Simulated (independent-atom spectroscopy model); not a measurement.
# CsAgF₃: microprobe k-ratios

Material: CsAgF₃, density 5.513 g/cm³ (from a cell in the Crystallography Open Database). k-ratios are calculated against notional pure-element standards by Monte Carlo with 8000 tracks; absorption is included, secondary fluorescence is not, and H to Be give no line. Absorption of lines under 1 keV comes from tables that are poor there, so their k-ratios are uncertain by tens of per cent; lines near an edge of the matrix are ill-defined too.

Input settings:

```yaml
task: "epma"
elements: ["Cs", "Ag", "F"]
counts: [1, 1, 3]
density: 5.513   # g/cm^3
beam_energy: 15.0   # keV
take_off_angle: 40   # deg
```

Beam 15 keV at normal incidence, take-off angle 40°.

| line | mass share (%) | k-ratio | k / mass fraction | escaping fraction | mean depth (nm) |
| --- | --- | --- | --- | --- | --- |
| Cs Lα | 44.6 | 0.383 | 0.86 | 0.88 | 270 |
| Ag Lα | 36.2 | 0.338 | 0.93 | 0.86 | 290 |
| F Kα | 19.1 | 0.0561 | 0.29 | 0.18 | 340 |

Run: 0.74 s of CPU time on 1 thread of Intel(R) Xeon(R) Processor @ 2.60GHz (shared host), peak memory 0.87 GiB. The time includes the standards where they had not yet been cached.
